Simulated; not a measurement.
**AcHg₂ (AlB2-type structure)**

The computed numbers are results of PBEsol, scalar-relativistic (no spin polarisation) in a plane-wave PAW code at 600 eV, Γ-centred 8×8×10 mesh, 0.05 eV Gaussian smearing. The datasets are the program's generated set soft_2.

```xyz
3
Lattice="5.0465 0.0000 0.0000 -2.5232 4.3704 0.0000 0.0000 0.0000 3.7421" Properties=species:S:1:pos:R:3 pbc="T T T"
Ac    0.0000    0.0000    0.0000
Hg    0.0000    2.9136    1.8710
Hg    2.5232    1.4568    1.8710
```

The cell came from substitution into a structure type; no database entry of this phase was matched, which doesn't show that none exists.

The cell is relaxed to zero pressure at this level.

The cell has space group P6/mmm (read at 0.01 Å). In it the stress is 0.06, 0.06, 0.13, 0.00, 0.00, 0.00 GPa and the largest force component 0.000 eV/Å. Each change below starts from this cell, without further relaxation. Stress is in GPa, positive in compression, in the order xx, yy, zz, yz, xz, xy; energies are counted from the cell above and are free energies with the smearing's entropy, which match forces and stress in a metal.

Task: What happens when atom 3 (Hg) is moved by 0.02 Å along z?

Result: The energy changes by 0.3 meV per cell, and the force on it along the shift is -0.0294 eV/Å (−F/u = 1.47 eV/Å²). Stress: 0.06, 0.06, 0.13, 0.00, 0.00, 0.00.
| atom | Fx (eV/Å) | Fy | Fz |
| --- | --- | --- | --- |
| Ac1 | 0.000 | 0.000 | 0.030 |
| Hg2 | 0.000 | 0.000 | 0.000 |
| Hg3 | 0.000 | 0.000 | -0.029 |

Task: A single strain component, atoms carried along, gave the stress 2.80, 1.07, 0.94, 0.00, 0.00, 0.00. Which component, and about how large?

Result: An engineering strain of -2 % in xx; the energy changes by 14.2 meV per cell.

These numbers lack spin–orbit coupling.

Timing: 3 timed runs behind this (PBEsol single point; inputs of 3 atoms) took 13 to 21 s of wall time each, on 4 threads (processor not recorded). The program was a development build.
